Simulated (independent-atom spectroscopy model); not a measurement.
**Core-loss edges of MgCr₂P₂O₁₀**

Material: MgCr₂P₂O₁₀, density 3.353 g/cm³ (from a DFT-relaxed cell). Calculated core-loss signals from Born partial cross sections, each subshell integrated from its own tabulated edge; fine structure, white lines and giant resonances are missing. The tabulated P 2p energy lies about 5 eV above that of elemental phosphorus, near the values of phosphates. Listed are K, p, d and f edges from 35 to 3200 eV; where a pair is split by more than 0.35 of the window only the lower edge is given, and overlap of windows is ignored.

Conditions: 200 keV beam, collection semi-angle 10 mrad, window 100 eV.

```csv
edge (eV),assignment,relative intensity,cross section (b)
42,"Cr M2,3",65.2,59300
49,"Mg L2,3",100.0,182000
135,"P L2,3",64.5,58600
532,O K,7.3,1320
574,"Cr L2,3",4.3,3940
1303,Mg K,0.081,148
2146,P K,0.037,33.6
```
